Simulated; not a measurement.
**Formation energy of zincblende-structured AcTe**

Method: r²SCAN, scalar-relativistic; no spin polarisation; PAW, 600 eV, Γ-centred 8×8×8 mesh, 0.05 eV Gaussian smearing; PAW files: the program's generated set soft_2.

This is a trial structure made by placing the elements on a prototype's sites, so it needn't be the stable form.

It takes space group F-43m (No. 216, cubic). Conventional cell: a = 7.473 Å, b = 7.473 Å, c = 7.473 Å, α = 90.00°, β = 90.00°, γ = 90.00°. Ac (site symmetry -43m) has 4 Te at 3.24 Å as nearest neighbours. Te (site symmetry -43m) is surrounded by 4 Ac at 3.24 Å. (Neighbours are counted to 15 % beyond the shortest distance.)

The elements were computed in their standard states with the same datasets, cutoff and functional (metals past bismuth relaxed, though not below 94.5 % of their measured volumes, the rest of the way estimated from pressure and bulk modulus). Total energies depend on the potentials used, so only differences within one code and one set of settings carry meaning.

Energy of the relaxed cell (2 atoms, smearing extrapolated to zero): -23039.972 eV. Elements, in eV/atom: Ac -16042.717, Te -6994.823.

Q: What is the formation energy?

A: [-23039.972 − (1 × -16042.717 + 1 × -6994.823)] / 2 = -1.22 eV/atom, or -117 kJ per mole of atoms.

The value is for 0 K, without zero-point energy. A negative value shows stability against the elements alone, not against other compounds or structures.

The calculation's cell holds 37 valence electrons, an odd number. Without magnetic order each band takes two, so one stays part-filled and the crystal must be a metal. A formal count (Ac³⁺, Te²⁻) leaves 1 electron a formula unit beyond the anions' closed shells. It goes into the bands above the anion p states, which fits the metal found.

Scalar-relativistic only: spin–orbit splittings of the heavy atoms' levels are missing. Spin polarisation wasn't tried.

Timing: 6 of the runs behind this (r2SCAN single point; inputs of 2 atoms) needed 11 to 72 s of wall time each (median 13 s), on 2 threads (processor not recorded). The program was a development build.
